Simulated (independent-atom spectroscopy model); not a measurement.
**Ba₃WO₆: electron backscattering and penetration**

Material: Ba₃WO₆, density 6.125 g/cm³ (from a DFT-relaxed cell). Monte Carlo simulation with 6000 electron tracks, free-atom Dirac elastic cross sections and the Joy-Luo stopping power; no straggling, secondaries or channelling.

Input settings:

```yaml
task: "sem"
elements: ["Ba", "W", "O"]
counts: [3, 1, 6]
density: 6.125   # g/cm^3
beam_energy: [5, 25, 30]   # keV
tilt: 0   # deg
```

Beam tilt 0° from the normal.

| beam (keV) | backscatter coefficient | mean exit energy / beam energy | depth holding 99 % of tracks (nm) | median deposition depth (nm) | radius holding 90 % of exits (nm) |
| --- | --- | --- | --- | --- | --- |
| 5 | 0.37 | 0.73 | 190 | 55 | 91 |
| 25 | 0.39 | 0.74 | 2300 | 680 | 1200 |
| 30 | 0.40 | 0.75 | 3000 | 890 | 1600 |

Run: 2.1 s of CPU time on 1 thread of Intel(R) Xeon(R) Processor @ 2.60GHz (shared host), peak memory 0.87 GiB.
